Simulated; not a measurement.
TaP in space group I4_1md (No. 109; Ta on 4a, P on 4a) under volume change, LDA in a plane-wave PAW code, shape and atoms relaxed at each volume.

```
V (Å³/atom)  E − E(relaxed) (meV/atom)  P (GPa)
-----------  -------------------------  -------
13.809                           101.6    25.80
14.264                            42.8    15.86
14.720                            10.1     7.32
15.175                             0.0     0.00
15.630                             9.1    -6.27
16.085                            34.8   -11.64
16.540                            74.5   -16.23
```

Q: What does a third-order Birch–Murnaghan fit give for V₀, B₀ and B′?

A: V₀ = 15.18 Å³/atom, B₀ = 225 GPa, B′ = 4.1.

The first step of the workflow began from a Materials Project structure, measured or hypothetical; the Crystallography Open Database copy checked does not list it. COD files the formula under space group No. 141, so this cell is another polymorph or a model. Whether it is the stable phase at ambient conditions was not checked. Symmetry was held in the LDA relaxation; of distortions, only those at the zone centre were tested. The run is not spin-polarised. Spin–orbit coupling is left out wherever it is not named.

Potentials: the earlier of the program's two PAW sets. The files were generated under PBE; for other functionals the program regenerates the frozen cores, and for LDA and PBEsol the local potential too.
